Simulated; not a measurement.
Relaxed K₂HgO₂ (space group I4/mmm):

```
CELL_PARAMETERS angstrom
     -1.94514     1.94514     6.93242
      1.94514    -1.94514     6.93242
      1.94514     1.94514    -6.93242
ATOMIC_POSITIONS crystal
  K  0.66948 0.66948 0.00000
  K  0.33052 0.33052 0.00000
  Hg 0.00000 0.00000 0.00000
  O  0.85852 0.85852 0.00000
  O  0.14148 0.14148 0.00000
```

In each cell atom 5 (O, nearest neighbour Hg at 1.962 Å; its periodic images, 3.89 Å or more away, move with it) moves by s·(0.000, 0.000, 1.000) (along Cartesian z), the rest being held.

Computed with PBEsol (plane waves to 420 eV, PAW, scalar-relativistic). k mesh 10×10×10 (Γ-centred), Fermi-Dirac smearing 0.05 eV. F∥ is the force on the atom along that direction. K2HgO2 was relaxed with its symmetry unable to fall. Spin-orbit coupling is left out, though Hg is heavy.

| s (Å) | F∥ (eV/Å) |
|---|---|
| -0.200 | 6.987 |
| -0.160 | ___ |
| -0.120 | 3.382 |
| -0.080 | 2.034 |
| -0.040 | 0.921 |
| 0.000 | 0.000 |
| 0.040 | -0.760 |
| 0.080 | ___ |
| 0.120 | ___ |
| 0.160 | -2.345 |
| 0.200 | -2.713 |

### Question
Complete the blanks.

### Answer

- -0.160, F∥ (eV/Å): 5.013
- 0.080, F∥ (eV/Å): -1.389
- 0.120, F∥ (eV/Å): -1.910

(A displaced cell: forces are minus the slopes of the energy, force constants its curvatures, and phonons follow from these.)
